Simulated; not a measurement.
A relaxation computed with an electronic-structure code, from input to last step.

```yaml
crystal:
  lattice:
    - [8.1612217095, 0.0, 0.0]
    - [0.0, 2.6918403923, 3.0159806095]
    - [0.0, -2.6918403923, 3.0159806095]
  atoms:
    - { symbol: Ba, position: [0.75, 0.7742043367, 0.0] }
    - { symbol: Ba, position: [0.25, 0.0, 0.7742043367] }
    - { symbol: P, position: [0.25, 0.4991052553, 0.4991052553] }
    - { symbol: P, position: [0.75, 0.4991052553, 0.4991052553] }
basis:
  ecutwfc: 420
kpoints:
  mp_grid: { grid: [2, 4, 4] }
hamiltonian:
  xc: pbe
scf:
  occupations: { method: gaussian, width: 0.1 }
  lower_state_search: "off"
output:
  forces: true
  stress: true
  eigenvalues: true
relax:
  adjacent_minimum: "off"
  f_tol: 0.04
  max_steps: 70
  cell: { stress_tol: 0.4 }
```

```bash
dft run input.yaml --threads 1 --pin off --max-ram 2560MiB --backend cpu --events-out ev --progress --plain --runs-dir out
```

All numbers below come from DFT PBE, scalar-relativistic, plane waves, PAW.

Of 15 frames 10 are shown, positions in Å and forces in eV/Å; the SCF threshold varies from step to step. Steps run on the plane waves of an earlier cell, with a Pulay correction in the pressure. The basis is chosen afresh for the last frame, the zero of the energies, and at times for earlier ones too; energy and pressure step there, also at an unchanged geometry. Here that happened at step 13 (-6 meV/atom, 0.2 GPa); the frames before carry an error of that size. The mark taken_back stands on steps that the optimiser undid.

```xyz
4
Lattice="8.1612 0.0000 0.0000 0.0000 2.6918 3.0160 0.0000 -2.6918 3.0160" Properties=species:S:1:pos:R:3:forces:R:3 pbc="T T T" step=1 free_energy_over_end_meV_per_atom=2440.33 pressure_GPa=25.23
Ba    6.1209    2.0840    2.3350    0.0000    7.3908    2.7358
Ba    2.0403   -2.0840    2.3350    0.0000   -7.3908    2.7358
P     2.0403    0.0000    3.0106    0.0000    7.7962   -2.7358
P     6.1209    0.0000    3.0106    0.0000   -7.7962   -2.7358
4
Lattice="8.1963 0.0000 0.0000 0.0000 2.8638 3.1038 0.0000 -2.8638 3.1038" Properties=species:S:1:pos:R:3:forces:R:3 pbc="T T T" step=3 free_energy_over_end_meV_per_atom=576.51 pressure_GPa=5.73
Ba    6.1473    2.4216    2.6642    0.0000    0.6961    0.9675
Ba    2.0491   -2.4216    2.6642    0.0000   -0.6961    0.9675
P     2.0491    0.3096    2.8371    0.0000    1.0641   -0.9675
P     6.1473   -0.3096    2.8371    0.0000   -1.0641   -0.9675
4
Lattice="7.8824 0.0000 0.0000 0.0000 2.9876 3.1546 0.0000 -2.9876 3.1546" Properties=species:S:1:pos:R:3:forces:R:3 pbc="T T T" step=4 free_energy_over_end_meV_per_atom=381.00 pressure_GPa=2.14
Ba    5.9118    2.4194    2.8112    0.0000   -0.1091   -0.1511
Ba    1.9706   -2.4194    2.8112    0.0000    0.1091   -0.1511
P     1.9706    0.5054    2.7800    0.0000    0.3293    0.1511
P     5.9118   -0.5054    2.7800    0.0000   -0.3293    0.1511
4
Lattice="7.1459 0.0000 0.0000 0.0000 3.1191 3.2277 0.0000 -3.1191 3.2277" Properties=species:S:1:pos:R:3:forces:R:3 pbc="T T T" step=6 free_energy_over_end_meV_per_atom=155.48 pressure_GPa=-0.56
Ba    5.3594    2.0905    2.8779    0.0000   -0.2584   -0.1350
Ba    1.7865   -2.0905    2.8779    0.0000    0.2584   -0.1350
P     1.7865    0.9542    2.8430    0.0000    0.2590    0.1350
P     5.3594   -0.9542    2.8430    0.0000   -0.2590    0.1350
4
Lattice="6.8443 0.0000 0.0000 0.0000 3.1762 3.2592 0.0000 -3.1762 3.2592" Properties=species:S:1:pos:R:3:forces:R:3 pbc="T T T" step=7 free_energy_over_end_meV_per_atom=67.26 pressure_GPa=-0.80
Ba    5.1332    1.9038    2.9156    0.0000   -0.1347   -0.1964
Ba    1.7111   -1.9038    2.9156    0.0000    0.1347   -0.1964
P     1.7111    1.2014    2.8611    0.0000    0.1148    0.1964
P     5.1332   -1.2014    2.8611    0.0000   -0.1148    0.1964
4
Lattice="6.0562 0.0000 0.0000 0.0000 3.3028 3.3335 0.0000 -3.3028 3.3335" Properties=species:S:1:pos:R:3:forces:R:3 pbc="T T T" step=9 free_energy_over_end_meV_per_atom=15.07 pressure_GPa=0.40 taken_back
Ba    4.5422    1.8741    2.9583    0.0000   -0.0416   -0.0212
Ba    1.5141   -1.8741    2.9583    0.0000    0.0416   -0.0212
P     1.5141    1.3398    2.9501    0.0000   -0.1567    0.0212
P     4.5422   -1.3398    2.9501    0.0000    0.1567    0.0212
4
Lattice="6.2462 0.0000 0.0000 0.0000 3.2724 3.3180 0.0000 -3.2724 3.3180" Properties=species:S:1:pos:R:3:forces:R:3 pbc="T T T" step=10 free_energy_over_end_meV_per_atom=6.87 pressure_GPa=-0.43
Ba    4.6847    1.8876    2.9438    0.0000   -0.0435   -0.0191
Ba    1.5616   -1.8876    2.9438    0.0000    0.0435   -0.0191
P     1.5616    1.2671    2.9371    0.0000    0.0451    0.0191
P     4.6847   -1.2671    2.9371    0.0000   -0.0451    0.0191
4
Lattice="6.2241 0.0000 0.0000 0.0000 3.2560 3.3150 0.0000 -3.2560 3.3150" Properties=species:S:1:pos:R:3:forces:R:3 pbc="T T T" step=12 free_energy_over_end_meV_per_atom=5.85 pressure_GPa=0.00
Ba    4.6681    1.8646    2.9378    0.0000   -0.0088   -0.0002
Ba    1.5560   -1.8646    2.9378    0.0000    0.0088   -0.0002
P     1.5560    1.2850    2.9378    0.0000   -0.0010    0.0002
P     4.6681   -1.2850    2.9378    0.0000    0.0010    0.0002
4
Lattice="6.2241 0.0000 0.0000 0.0000 3.2560 3.3150 0.0000 -3.2560 3.3150" Properties=species:S:1:pos:R:3:forces:R:3 pbc="T T T" step=13 free_energy_over_end_meV_per_atom=0.34 pressure_GPa=0.21
Ba    4.6681    1.8646    2.9378    0.0000   -0.0087   -0.0002
Ba    1.5560   -1.8646    2.9378    0.0000    0.0087   -0.0002
P     1.5560    1.2850    2.9378    0.0000   -0.0012    0.0002
P     4.6681   -1.2850    2.9378    0.0000    0.0012    0.0002
4
Lattice="6.2179 0.0000 0.0000 0.0000 3.2739 3.3196 0.0000 -3.2739 3.3196" Properties=species:S:1:pos:R:3:forces:R:3 pbc="T T T" step=15 free_energy_over_end_meV_per_atom=0.00 pressure_GPa=0.04
Ba    4.6634    1.8648    2.9426    0.0000    0.0172   -0.0040
Ba    1.5545   -1.8648    2.9426    0.0000   -0.0172   -0.0040
P     1.5545    1.2928    2.9411    0.0000    0.0143    0.0040
P     4.6634   -1.2928    2.9411    0.0000   -0.0143    0.0040
```

The start is a random arrangement. At the end the space group is Cmcm (tolerance 0.05 Å).

Time: 70 s on 1 thread of Arm Neoverse V2, with other jobs on the host, peak memory 0.34 GiB.

The k mesh is coarse.